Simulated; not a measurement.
Input:

Si₂N₂O:
```xyz
10
Lattice="4.4607 -2.7586 0.0000 4.4607 2.7586 0.0000 0.0000 0.0000 4.8651" Properties=species:S:1:pos:R:3 pbc="T T T"
Si     1.5754     0.8326     1.3189
Si     7.3460    -0.8326     3.7514
Si     7.3460     0.8326     1.3189
Si     1.5754    -0.8326     3.7514
N      1.9461     0.6844     2.9982
N      6.9753    -0.6844     0.5656
N      6.9753     0.6844     2.9982
N      1.9461    -0.6844     0.5656
O      4.4607    -1.5875     1.0608
O      4.4607     1.5875     3.4933
```

This is the PBEsol-relaxed structure. Cartesian axes are those of the cell as given.

Problem. All from plane-wave PAW PBEsol, unless another level is named. Predict the Born charges (a third of the trace).

Solution. Si +3.34, N -2.34, O -1.99 e.

Problem. And the largest static electronic χ(2) component, in magnitude?

Solution. 2.2 pm/V.

Problem. Predict the electronic dielectric constant ε∞ (DFPT).

Solution. 3.18 (xx), 3.44 (yy), 3.59 (zz).

Space group Cmc2_1. The first step of the workflow began from a Materials Project structure, measured or hypothetical; the Crystallography Open Database files this formula in space group No. 36, but the cells were not matched. Whether it is the stable phase at ambient conditions was not checked. The cell was relaxed with PBEsol under the symmetry of its start; whether a distortion lowers the energy is not shown.

Potentials: the earlier of the program's two PAW sets. The files were generated under PBE; for other functionals the program regenerates the frozen cores, and for LDA and PBEsol the local potential too.
